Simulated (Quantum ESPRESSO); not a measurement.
LuBr3, space group P6₃/mmc (No. 194):

```yaml
crystal:
  lattice:
    - [10.14081, 0.00000, 0.00000]
    - [-5.07040, 8.78220, 0.00000]
    - [0.00000, 0.00000, 3.63256]
  atoms:
    - { symbol: Lu, position: [0.33333, 0.66667, 0.75000] }
    - { symbol: Lu, position: [0.66667, 0.33333, 0.25000] }
    - { symbol: Br, position: [0.21557, 0.43115, 0.25000] }
    - { symbol: Br, position: [0.78443, 0.56885, 0.75000] }
    - { symbol: Br, position: [0.78443, 0.21557, 0.75000] }
    - { symbol: Br, position: [0.21557, 0.78443, 0.25000] }
    - { symbol: Br, position: [0.56885, 0.78443, 0.25000] }
    - { symbol: Br, position: [0.43115, 0.21557, 0.75000] }
```
The cell comes from the Materials Project (a computed structure). It is LuBr3 in P6₃/mmc; whether this form has been observed was not checked. Stability against distortions was not tested. Forces on the atoms reach 0.39 eV/Å at this level. The layers lie 3.8 Å apart; this gap hangs on dispersion, and neither it nor the stacking was checked against the measured crystal. The run has no spin polarisation.

| site | Wyckoff letter | site symmetry |
|---|---|---|
| Lu | d | -6m2 |
| Br | h | mm2 |

Cores are frozen. Against all-electron runs on small test molecules, this scheme's |Vzz| missed by −5 % on Br. Lu had no test against all-electron runs. Spin–orbit coupling is left out, a limit on Lu.

Question: Where does symmetry force the field gradient to vanish or to be axial, and what does PBE PAW (JTH datasets; density from pw.x of a modified build of Quantum ESPRESSO, gradients reconstructed from it by a script) give?

Answer: 
| site | by symmetry | Vzz (a.u.) | η_Q |
|---|---|---|---|
| Lu | axial, η = 0 (an axis of order 3 or more) | -1.834 | 0.00 |
| Br | η is free | -1.324 | 0.03 |
